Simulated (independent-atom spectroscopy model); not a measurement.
# Angle-resolved photoemission from 0.52 nm La on SrTiO₃

Simulated: angle-resolved photoelectron peak ratio of a uniform film on a substrate, with effective attenuation lengths from TPP-2M inelastic mean free paths (nominal band gaps) corrected for elastic scattering by the single-scattering albedo, Dirac-Hartree-Slater cross sections, magic-angle geometry in the dipole approximation. Angles are from the surface normal. Film La (6.12 g/cm³) on SrTiO₃ (5.12 g/cm³), photon energy 1486.7 eV, peaks La 3d5/2 (film) and O 1s (substrate).

Attenuation lengths: 1.17 nm for the film peak in the film, 1.59 nm for the substrate peak in the film and 1.58 nm in the substrate.

The ratio is R = R∞·[1 − exp(−d/(L_f cos θ))]/exp(−d/(L_s cos θ)), with L_f and L_s the first two lengths and R∞ = 3.673 the ratio of the bulk signals, which holds the third.

```
emission angle (°)  film/substrate ratio
                 0                  1.83
                10                  1.86
                20                  1.96
                30                  2.15
                40                  2.48
                45                  2.72
                50                  3.05
                55                  3.50
```
